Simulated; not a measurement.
Sb:
```xyz
2
Lattice="2.1613 1.2478 3.6816 -2.1613 1.2478 3.6816 0.0000 -2.4956 3.6816" Properties=species:S:1:pos:R:3 pbc="T T T"
Sb     0.0000     0.0000     2.6082
Sb     0.0000     0.0000     8.4365
```

Relaxed with PBE+D3(BJ). Special points in fractions of this cell's reciprocal vectors: Γ (0.000, 0.000, 0.000); T (0.500, 0.500, 0.500); H2 (0.757, 0.243, 0.500); H0 (0.500, -0.243, 0.243); L (0.500, 0.000, 0.000); S0 (0.372, -0.372, 0.000); S2 (0.628, 0.000, 0.372); F (0.500, 0.000, 0.500).

Problem. List the band energies nearest the Fermi level at these points for PBE+D3(BJ) in a plane-wave PAW code.

Solution. In eV from the Fermi level; about four levels below and three above (degenerate sets whole), none deeper than 8.9 eV; points with the same levels are listed once.

| k | below | above |
|---|---|---|
| Γ | -4.66 -1.93 -1.77 -1.77 | 2.41 2.88 2.88 |
| T | -1.20 -1.20 -0.37 -0.01 -0.01 | 0.97 7.41 9.12 9.12 |
| H2 | -4.97 -4.89 -0.52 | 0.64 4.76 4.80 |
| L | -1.70 -1.54 -0.28 -0.10 | 0.27 0.32 7.97 |
| S0 | -5.31 -3.15 -2.85 | 2.92 3.43 4.10 |
| F | -7.82 -5.53 -3.73 -3.67 | 1.68 5.11 5.52 |

Space group R-3m (A7 (α-As type)). The PBE+D3(BJ) relaxation kept the symmetry of its start. The Fermi level of a semimetal is unsure by some 0.05 eV on such meshes. Spin–orbit coupling is left out wherever it is not named.

Potentials: the later of the program's two PAW sets.
